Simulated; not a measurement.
## Structures of Nb$_{2}$Te$_{5}$: which is lowest?

Plane-wave DFT with scalar-relativistic PAW potentials, cutoff 420 eV, Γ-centred meshes chosen by cell and gap, Gaussian smearing with energies taken to zero width. Every cell was relaxed (cell and atoms) in a run of its own, within the symmetry of its start. Functional: PBEsol.

Relaxed structures (starts from databases or built by putting these elements on another compound's sites):
A. P2/m, 7 atoms in the computed cell, a = 5.427 Å, b = 5.501 Å, c = 8.498 Å, β = 107.5°; sites (symmetry × multiplicity) Nb m × 2, Te 2/m × 1 + m × 2 + m × 2; start: built
B. C2/m, 7 atoms in the computed cell, a = 17.607 Å, b = 5.285 Å, c = 5.380 Å, β = 91.1°; sites (symmetry × multiplicity) Nb m × 4, Te 2/m × 2 + m × 4 + m × 4; start: built

Rank them by energy. Could pressure change the order?

| structure | group | E − E(lowest) (meV/atom) | V (Å³/atom) | gap on mesh (eV) |
| --- | --- | --- | --- | --- |
| A | P2/m | 0.0 | 34.56 | 0.00 |
| B | C2/m | 53 | 35.76 | 0.00 |

A is lowest, 53 meV/atom under B. The lowest is also the densest of these, so pressure wouldn't bring one of the others in at first order. Other structures may lie lower than all of these, and vibrations aren't counted.

Spin-orbit coupling is left out, which matters for the bands of heavy elements.

Cost: of two timed runs behind this (PBEsol cell relaxation; inputs of 7 atoms), the shorter took 2.1 min of wall time and the longer 6.8 min, on 2 threads of AMD EPYC 7R32 (Zen 2) or AMD EPYC 9R45 (Zen 5). Launch command: `dft run input.yaml --threads 2 --pin off --max-ram 5120MiB --backend cpu --events-out ev --progress --plain --runs-dir out`. The hosts were shared, so the times are rough. The program was a development build.
